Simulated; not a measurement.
A run. Input:

Input:
```yaml
crystal:
  lattice:
    - [4.2090495476, 1.5673384668, 0.0]
    - [-4.2090495476, 1.5673384668, 0.0]
    - [-3.6161661313, 0.0, 6.4666167245]
  atoms:
    - { symbol: P, position: [0.1387036993, 0.8612963007, 0.025013989] }
    - { symbol: P, position: [0.8612963007, 0.1387036993, 0.974986011] }
    - { symbol: P, position: [0.3987645081, 0.6012354919, 0.6004440802] }
    - { symbol: P, position: [0.6012354919, 0.3987645081, 0.3995559198] }
    - { symbol: W, position: [0.84241438, 0.15758562, 0.2939113605] }
    - { symbol: W, position: [0.15758562, 0.84241438, 0.7060886395] }
kpoints:
  mp_grid: { grid: [14, 14, 7] }
basis: { xc_grid: 2 }
hamiltonian:
  xc: lda
  pseudopotentials: { paw: { folder: ./paw }, kind: paw }
scf:
  occupations: { method: gaussian, width: 0.05 }
relax:
  f_tol: 0.002
  max_steps: 60
  cell: { stress_tol: 0.015 }
output: { eigenvalues: true }
```

Output (shortened):

```
Pseudopotential: P, paw, valence charge 5
Pseudopotential: W, paw, valence charge 14
Functional definition: SPW92
Crystal: 6 atoms, lattice volume = 85.321 Å³
Basis set: ecut = 420 eV, 1679 PW (Γ), exchange–correlation on 64×64×100 points (8 copies of the dense FFT grid, shifted against one another)
Bands: 30, of which v1, the nominal top of the filled ones, is band 24 counted from 1 (23 counted from 0)
Symmetry: 4 space group operations
Space group: C2/m (ITA 12), of the structure as read, at distance tolerance 4.4e-5 Å
k-points: 372 of 1372
SCF iter   1: F=—  HF=-23168.792422 eV  |F-HF|=—  |Δ(HF+E_count)|=         —  Δρ=4.79e-2  dr2=1.55e0  ethr=3.10e-3  ⟨swp⟩=6.7  Hψ=56559  notcnv=0
preconditioner: auto → Kerker (q_TF=auto, 2.479 Å⁻¹)
SCF iter   2: F=—  HF=-23168.425945 eV  |F-HF|=—  |Δ(HF+E_count)|=   3.66e-1  Δρ=2.82e-2  dr2=6.12e-1  ethr=3.10e-3  ⟨swp⟩=2.0  Hψ=15331  notcnv=0  defer=334
SCF iter   3: F=—  HF=-23168.218749 eV  |F-HF|=—  |Δ(HF+E_count)|=   2.07e-1  Δρ=4.96e-3  dr2=2.84e-2  ethr=1.27e-3  ⟨swp⟩=2.5  Hψ=17016  notcnv=0  defer=553
SCF iter   4: F=—  HF=-23168.211995 eV  |F-HF|=—  |Δ(HF+E_count)|=   6.75e-3  Δρ=1.89e-3  dr2=4.96e-3  ethr=5.92e-5  ⟨swp⟩=2.2  Hψ=15885  notcnv=0  defer=553
SCF iter   5: F=—  HF=-23168.211102 eV  |F-HF|=—  |Δ(HF+E_count)|=   8.93e-4  Δρ=2.79e-4  dr2=1.03e-4  ethr=1.03e-5  ⟨swp⟩=2.0  Hψ=14543  notcnv=0  defer=553
SCF iter   6: F=—  HF=-23168.211080 eV  |F-HF|=—  |Δ(HF+E_count)|=   2.20e-5  Δρ=7.47e-5  dr2=7.70e-6  ethr=2.14e-7  ⟨swp⟩=2.0  Hψ=16335  notcnv=0  defer=553
SCF iter   7: F=—  HF=-23168.211079 eV  |F-HF|=—  |Δ(HF+E_count)|=   5.60e-7  Δρ=1.48e-5  dr2=2.99e-7  ethr=1.60e-8  ⟨swp⟩=2.4  Hψ=15475  notcnv=0  defer=553
SCF iter   8: F=-23168.211079 eV  HF=-23168.211079 eV  |F-HF|=3.86e-9  |Δ(HF+E_count)|=   5.46e-8  Δρ=2.98e-6  dr2=9.33e-9  ethr=2.08e-10  ⟨swp⟩=10.5  Hψ=50624  notcnv=0
SCF 1 converged in 8 iterations: F = -23168.211079 eV  dr2 = 9.33e-9
relax step   1: F+E_penalty+E_count = -23168.21107908 eV  Δ(F+E_penalty+E_count) = +0.000e0 eV  max|allowed force component| = 6.317e-3 eV/Å  Δτ_max = 0.0000 Å  P = -0.010 GPa  Ω = 85.321 Å³  (8 SCF iters, dr2 threshold 1.00e-7 eV, accepted)
Crystal: 6 atoms, lattice volume = 85.311 Å³
iter 1 solved again at ethr=2.34e-8 eV; its pass at ethr=3.10e-3 eV (dr2=1.12e-5 eV) is discarded
SCF iter   1: F=—  HF=-23168.211094 eV  |F-HF|=—  |Δ(HF+E_count)|=         —  Δρ=1.07e-4  dr2=1.21e-5  ethr=2.34e-8  ⟨swp⟩=2.0  Hψ=56435  notcnv=0
preconditioner: auto → Kerker (q_TF=auto, 2.479 Å⁻¹)
SCF iter   2: F=—  HF=-23168.211096 eV  |F-HF|=—  |Δ(HF+E_count)|=   2.13e-6  Δρ=5.97e-5  dr2=3.70e-6  ethr=2.34e-8  ⟨swp⟩=1.0  Hψ=11160  notcnv=0
SCF iter   3: F=—  HF=-23168.211092 eV  |F-HF|=—  |Δ(HF+E_count)|=   4.07e-6  Δρ=6.64e-6  dr2=5.66e-8  ethr=7.70e-9  ⟨swp⟩=2.2  Hψ=15414  notcnv=0
SCF iter   4: F=-23168.211092 eV  HF=-23168.211092 eV  |F-HF|=9.02e-10  |Δ(HF+E_count)|=   1.64e-8  Δρ=1.82e-6  dr2=2.48e-9  ethr=1.06e-11  ⟨swp⟩=5.8  Hψ=44496  notcnv=0
SCF 2 converged in 4 iterations: F = -23168.211092 eV  dr2 = 2.48e-9
relax step   2: F+E_penalty+E_count = -23168.21109187 eV  Δ(F+E_penalty+E_count) = -1.279e-5 eV  max|allowed force component| = 4.314e-3 eV/Å  Δτ_max = 0.0008 Å  P = -0.012 GPa  Ω = 85.311 Å³  energy of the carried Pulay correction = +2.386e-6 eV  (4 SCF …
Crystal: 6 atoms, lattice volume = 85.311 Å³
iter 1 solved again at ethr=1.50e-9 eV; its pass at ethr=3.10e-3 eV (dr2=7.19e-7 eV) is discarded
SCF iter   1: F=—  HF=-23168.211098 eV  |F-HF|=—  |Δ(HF+E_count)|=         —  Δρ=3.48e-5  dr2=9.88e-7  ethr=1.50e-9  ⟨swp⟩=3.1  Hψ=59902  notcnv=0
preconditioner: auto → Kerker (q_TF=auto, 2.479 Å⁻¹)
SCF iter   2: F=—  HF=-23168.211098 eV  |F-HF|=—  |Δ(HF+E_count)|=   2.39e-7  Δρ=1.91e-5  dr2=3.14e-7  ethr=1.50e-9  ⟨swp⟩=1.7  Hψ=13877  notcnv=0
SCF iter   3: F=—  HF=-23168.211097 eV  |F-HF|=—  |Δ(HF+E_count)|=   1.10e-7  Δρ=2.92e-6  dr2=1.10e-8  ethr=6.53e-10  ⟨swp⟩=2.2  Hψ=17226  notcnv=0
SCF iter   4: F=-23168.211097 eV  HF=-23168.211097 eV  |F-HF|=2.73e-10  |Δ(HF+E_count)|=   2.51e-9  Δρ=1.03e-6  dr2=7.00e-10  ethr=2.17e-11  ⟨swp⟩=4.0  Hψ=35943  notcnv=0
SCF 3 converged in 4 iterations: F = -23168.211097 eV  dr2 = 7.00e-10
relax step   3: F+E_penalty+E_count = -23168.21109747 eV  Δ(F+E_penalty+E_count) = -5.603e-6 eV  max|allowed force component| = 1.807e-3 eV/Å  Δτ_max = 0.0002 Å  P = -0.003 GPa  Ω = 85.311 Å³  energy of the carried Pulay correction = +2.444e-6 eV  (4 SCF …
Crystal: 6 atoms, lattice volume = 85.311 Å³
iter 1 solved again at ethr=1.59e-7 eV; its pass at ethr=3.10e-3 eV (dr2=7.63e-5 eV) is discarded
SCF iter   1: F=—  HF=-23168.211096 eV  |F-HF|=—  |Δ(HF+E_count)|=         —  Δρ=1.31e-6  dr2=1.01e-9  ethr=1.59e-7  ⟨swp⟩=3.2  Hψ=84727  notcnv=0
preconditioner: auto → Kerker (q_TF=auto, 2.479 Å⁻¹)
SCF iter   2: F=—  HF=-23168.211095 eV  |F-HF|=—  |Δ(HF+E_count)|=   4.49e-7  Δρ=7.28e-7  dr2=3.87e-10  ethr=2.11e-12  ⟨swp⟩=4.0  Hψ=29762  notcnv=0
SCF iter   3: F=—  HF=-23168.211095 eV  |F-HF|=—  |Δ(HF+E_count)|=  7.28e-11  Δρ=4.04e-7  dr2=1.35e-10  ethr=1.00e-12  ⟨swp⟩=1.0  Hψ=11160  notcnv=0
SCF iter   4: F=-23168.211095 eV  HF=-23168.211095 eV  |F-HF|=0.00e0  |Δ(HF+E_count)|=  3.64e-11  Δρ=5.39e-8  dr2=2.52e-12  ethr=1.00e-12  ⟨swp⟩=6.2  Hψ=58555  notcnv=0
SCF 4 converged in 4 iterations: F = -23168.211095 eV  dr2 = 2.52e-12
relax step   4: F+E_penalty+E_count = -23168.21109522 eV  Δ(F+E_penalty+E_count) = +2.251e-6 eV  max|allowed force component| = 1.805e-3 eV/Å  Δτ_max = 0.0000 Å  P = -0.003 GPa  Ω = 85.311 Å³  stress off target by 8.31e-3 GPa  SCF on the basis re-selected at …
basis re-selected at this cell: Δ(F+E_penalty+E_count) = +2.251e-6 eV, ΔP =  0.000 GPa vs the last step
the relaxation is at rest under the 4 symmetry operations that the run kept from its start: a minimum is not shown …
SCF converged after 4 iterations
Stability not checked: this state was not tested for a lower state beside it, because too few of the mixer's solves of this state at the end of the SCF gave a …
Free energy (F): -23168.211095 eV
Harris-Foulkes:  -23168.211095 eV  (|F-HF|=0.00e0)
Internal energy: -23168.208968 eV  (E = F + TS)
E sigma→0 (E₀):  -23168.210032 eV
Entropy (-TS):   -0.002127 eV (-0.355 meV/atom)
Fermi energy:    15.890043 eV
--- Per-component energies (eV) ---
  E_band       = -186.154559
  E_kinetic    = 1139.909458
  E_local      = -1998.273388  (includes V_loc(G=0)·N_el)
  E_nonlocal   = 93.253290
  E_hartree    = 833.538924
  E_xc         = -829.662955
  E_vxc        = -720.088474  (∫ρ·V_xc dr)
  E_paw        = -18766.257193  (= ΣΔE_a)
  E_vpaw       = -368.033628  (= ΣTr[D̂ρ^β])
  E_aug_tail   = 0.000302  (compensation charges beyond the density's cutoff)
  E_ewald      = -3641.753310
  E_core_change = 1.035905  (= ΣΔE_core)
  E_smearing   = -0.002127  (= −TS)
  E_closure    = 0.000000  (closes the sum)
  Σ components = -23168.211095   (vs F -23168.211095, Δ=0.00e0)
  [band-id]    e_kinetic+e_local+e_nonlocal+2·e_hartree+e_vxc+e_vpaw+e_augmentation_tail = -186.154593   (vs E_band -186.154559, Δ=-3.43e-5)
--- Forces (eV/Å), atoms counted from 1 ---
  atom   1  P     -0.00180534     0.00000000     0.00017216
  atom   2  P      0.00180534     0.00000000    -0.00017216
  atom   3  P      0.00047582     0.00000000     0.00077100
  atom   4  P     -0.00047582     0.00000000    -0.00077100
  atom   5  W      0.00114899     0.00000000     0.00029042
  atom   6  W     -0.00114899     0.00000000    -0.00029042
  max |Σ_I F_I| component: 0.00e0 eV/Å
--- Stress (GPa, compression-positive) ---
       -0.007978       0.000000       0.002045
        0.000000      -0.006119       0.000000
        0.002045       0.000000       0.004144
  P = ⅓ Tr σ = -0.0033 GPa (-0.033 kbar)
--- Band table (eV; the first three rows and the last of 372) ---
  k-point 0: bands = ["-58.2079", "-58.1929", "-22.7214", "-22.4690", "-22.4467", "-22.4353", "-22.4187", "-22.4145", "0.2636", "2.6404", "4.9311", "7.3364", "7.9767", "9.1227", "9.2964", "12.0733", "12.2460", "12.2638", "12.5683", "12.8281", "13.5494", …
  k-point 1: bands = ["-58.2079", "-58.1930", "-22.7189", "-22.4711", "-22.4470", "-22.4351", "-22.4184", "-22.4153", "0.3373", "2.4262", "5.0913", "7.3163", "8.0258", "9.1881", "9.4047", "11.7189", "12.0981", "12.3848", "12.4504", "12.9554", "13.5504", …
  k-point 2: bands = ["-58.2078", "-58.1930", "-22.7131", "-22.4761", "-22.4476", "-22.4343", "-22.4178", "-22.4171", "0.5507", "1.9603", "5.3719", "7.2729", "8.2329", "9.3030", "9.6581", "11.0806", "11.9551", "12.3340", "12.3926", "12.9473", "13.3920", …
  k-point 371: bands = ["-58.2078", "-58.1929", "-22.7199", "-22.4845", "-22.4480", "-22.4371", "-22.4187", "-22.4184", "2.2234", "2.5454", "3.6159", "4.4576", "8.1165", "8.6807", "12.0811", "12.2967", "12.4316", "12.4432", "12.8247", "13.4055", "13.8421", …
--- Relaxed structure (3 steps of the walk, 3 accepted, 1 SCFs on fresh bases) ---
  F+E_penalty+E_count = -23168.21109522 eV   max|allowed force component| = 1.805e-3 eV/Å   (the final SCF, on the basis selected at the relaxed cell)
  cell:  # Å, volume = 85.3113 Å³
    - [4.2086370374876365, 1.567170003743601, -0.0007615346357058129]
    - [-4.2086370374876365, 1.567170003743601, 0.0007615346357058129]
    - [-3.6169817186376094, 0.0, 6.467891071741692]
  atoms:
    - { symbol: P, position: [0.13864896236563778, 0.8613510376343624, 0.024898919252926373] }
    - { symbol: P, position: [0.8613510376343623, 0.13864896236563784, 0.9751010807470736] }
    - { symbol: P, position: [0.3987911725994886, 0.6012088274005116, 0.6005123999747844] }
    - { symbol: P, position: [0.6012088274005115, 0.39879117259948865, 0.3994876000252156] }
    - { symbol: W, position: [0.8423260892848893, 0.15767391071511094, 0.2938568868504599] }
    - { symbol: W, position: [0.15767391071511094, 0.8423260892848894, 0.7061431131495401] }
```

Cost: very roughly 70 core-seconds on shared cores.

The workflow started from a Materials Project entry (that database holds measured and hypothetical structures alike); the Crystallography Open Database files this formula in space group No. 12, but the cells were not matched. Whether it is the stable phase at ambient conditions was not checked. The cell was relaxed with LDA under the symmetry of its start; its stability against distortions is not shown here. The run is not spin-polarised. Spin–orbit coupling is left out wherever it is not named.

Potentials: the earlier of the program's two PAW sets. The files were generated under PBE; for other functionals the program regenerates the frozen cores, and for LDA and PBEsol the local potential too.

The program is a plane-wave DFT code.
